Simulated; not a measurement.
## CCl3: short molecular dynamics at 450 K

Computed with an electronic-structure code, DFT PBE+D3(BJ), scalar-relativistic, plane waves, PAW. Cutoff 420 eV, shifted (0.5, 0.5, 0.5 steps) 2×2×2 k-points, Fermi–Dirac smearing of 0.039 eV. The mesh is coarse. No spin polarisation.

16 atoms, starting at 1.01 times the perfect crystal's volume (space group Fmm2, the cell as given, not relaxed at this level); Langevin thermostat at 450 K (friction 0.005 fs⁻¹), fixed cell; 38 steps of 2 fs. The run is short and not equilibrated.

First frame:

```
CELL_PARAMETERS angstrom
5.42170 5.66840 0.00000
5.42170 -5.66840 0.00000
0.00000 0.00000 -8.27064
ATOMIC_POSITIONS crystal
C 0.93961 0.06039 0.97360
C 0.43961 0.56039 0.47360
C 0.06039 0.93961 0.97360
C 0.56039 0.43961 0.47360
Cl 0.22528 0.50679 0.47669
Cl 0.72528 0.00679 0.97669
Cl 0.99321 0.27472 0.97669
Cl 0.49321 0.77472 0.47669
Cl 0.50000 0.50000 0.11636
Cl 0.00000 0.00000 0.61636
Cl 0.77472 0.49321 0.47669
Cl 0.27472 0.99321 0.97669
Cl 0.00679 0.72528 0.97669
Cl 0.50679 0.22528 0.47669
Cl 0.50000 0.50000 0.87168
Cl 0.00000 0.00000 0.37168
```

- Mean temperature over the second half: 300 K
- Mean pressure over the second half (kinetic part included): -0.4 GPa
- Mean potential energy above the perfect crystal (as given, at volume ratio 1; besides heat the difference comes from the crystal's own forces of up to 0.23 eV/Å; its own run had another smearing, without effect beside its gap): 24 meV/atom
- Mean-square drift of C from first to last step (mean shift of all atoms removed): 0.02 Å²
- Mean-square drift of Cl from first to last step (mean shift of all atoms removed): 0.05 Å²

Pair distribution functions g(r), second half of the run, up to half the cell's height:

```tsv
r (Å)	C-C	C-Cl	Cl-Cl
1.25	0.0	0.0	0.0
1.35	49.9	0.0	0.0
1.45	4.8	0.0	0.0
1.55	0.0	0.0	0.0
1.65	0.0	6.2	0.0
1.75	0.0	16.5	0.0
1.85	0.0	0.0	0.0
1.95	0.0	0.0	1.0
2.05	0.0	0.0	0.9
2.15	0.0	0.0	0.7
2.25	0.0	0.0	0.0
2.35	0.0	0.0	0.0
2.45	0.0	0.0	0.0
2.55	0.0	0.2	0.0
2.65	0.0	4.9	0.0
2.75	0.0	4.2	0.0
2.85	0.0	0.0	1.1
2.95	0.0	0.0	1.2
3.05	0.0	1.9	0.8
3.15	0.0	1.9	0.8
3.25	0.0	1.1	0.9
3.35	0.0	1.4	0.0
3.45	0.0	0.3	0.9
3.55	0.0	0.0	2.0
3.65	0.0	0.0	0.8
3.75	0.0	0.0	0.9
3.85	0.0	0.0	2.0
```

Along the run (potential energy from its first value; pressure with the kinetic part):

| t (fs) | T (K) | ΔE_pot (meV/atom) | P (GPa) |
| --- | --- | --- | --- |
| 0.0 | 422 | 0.0 | -0.4 |
| 2.0 | 411 | 1.5 | -0.4 |
| 4.0 | 404 | 5.1 | -0.4 |
| 6.0 | 374 | 8.8 | -0.3 |
| 8.0 | 363 | 11.3 | -0.3 |
| 10.0 | 357 | 12.3 | -0.3 |
| 12.0 | 344 | 13.3 | -0.4 |
| 14.0 | 342 | 15.1 | -0.4 |
| 16.0 | 317 | 17.3 | -0.5 |
| 18.0 | 292 | 19.1 | -0.5 |
| 20.0 | 269 | 20.8 | -0.5 |
| 22.0 | 263 | 22.6 | -0.6 |
| 24.0 | 250 | 24.8 | -0.6 |
| 26.0 | 218 | 26.7 | -0.6 |
| 28.0 | 226 | 26.4 | -0.6 |
| 30.0 | 261 | 24.0 | -0.6 |
| 32.0 | 257 | 21.9 | -0.6 |
| 34.0 | 269 | 21.9 | -0.6 |
| 36.0 | 277 | 23.6 | -0.5 |
| 38.0 | 302 | 24.8 | -0.5 |
| 40.0 | 306 | 24.9 | -0.5 |
| 42.0 | 291 | 25.0 | -0.4 |
| 44.0 | 295 | 25.9 | -0.4 |
| 46.0 | 295 | 26.8 | -0.4 |
| 48.0 | 306 | 25.3 | -0.4 |
| 50.0 | 328 | 22.1 | -0.4 |
| 52.0 | 318 | 20.7 | -0.5 |
| 54.0 | 315 | 22.8 | -0.4 |
| 56.0 | 276 | 27.3 | -0.4 |
| 58.0 | 248 | 31.0 | -0.3 |
| 60.0 | 237 | 31.1 | -0.2 |
| 62.0 | 264 | 27.7 | -0.2 |
| 64.0 | 279 | 23.9 | -0.3 |
| 66.0 | 285 | 22.1 | -0.3 |
| 68.0 | 303 | 21.0 | -0.3 |
| 70.0 | 344 | 18.7 | -0.4 |
| 72.0 | 346 | 16.3 | -0.4 |
| 74.0 | 347 | 16.7 | -0.4 |
| 76.0 | 306 | 21.0 | -0.3 |

Wall times with 16 atoms in the input: PBE+D3(BJ) single point, 4 s; PBE+D3(BJ) dynamics run, 2.3 min. They ran on 4 threads (processor not recorded). Launch command: `dft run input.yaml --threads 4 --pin off --max-ram 5120MiB --backend cpu --events-out ev --progress --plain --runs-dir out`. The times give a sense of scale, and aren't a controlled comparison. The program was a development build.
